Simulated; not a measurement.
**Computed properties of FeS**

FeS:
```
FeS
1.0
    3.51579     0.00000     0.00000
    0.00000     3.51579     0.00000
    0.00000     0.00000     4.88146
Fe S
2 2
Cartesian
  0.00000   0.00000   0.00000
  1.75790   1.75790   0.00000
  1.75790   0.00000   1.19294
  0.00000   1.75790   3.68852
```

Space group P4/nmm (No. 129); conventional cell a = b = 3.5158 Å, c = 4.8815 Å, α = β = γ = 90.00°.

Method: DFT-LDA with PAW potentials. The cell and atoms are relaxed at this level. Other levels are named where they apply.

### Cell and energy

* **Volume per atom**: 15.08 Å³
* **Density**: 4.84 g/cm³
* **Formation energy from the elements (no fitted shifts)**: -0.71 eV/atom

### Electronic structure

- Electronic character: metallic (no gap)
- Density of states at the Fermi level: 0.48 states/eV per atom (mean over ±0.08 eV)

### Magnetism

- Magnetic order: non-magnetic (starting moments vanished)

### Mechanics

- Bulk modulus (Birch–Murnaghan fit): 32.9 GPa
- Pressure derivative B′: 11.5

### Charges

* **Bader charges**: Fe +0.48, S -0.48 e

The measured cell (COD 4124261, doi:10.1021/jacs.5b06687; 298 K, pressure taken as ambient) has 17.03 Å³ per atom; the computed volume differs by -11.4 %, which includes thermal expansion and zero-point motion, and at this size may mean another phase or pressure.

The workflow started from an entry of the Crystallography Open Database (COD, 298 K), which files this formula under 3 space groups. Its standing as an ambient phase is unchecked. The LDA relaxation kept the symmetry of its start; whether a distortion lowers the energy is not shown. The workflow began spin-polarised and lost its moments. A crystal of weakly bound layers computed without a dispersion correction: the cell and the soft elastic constants depend strongly on that. The references are the lowest solids computed at this level, not always the standard phases.

Potentials: the later of the program's two PAW sets.
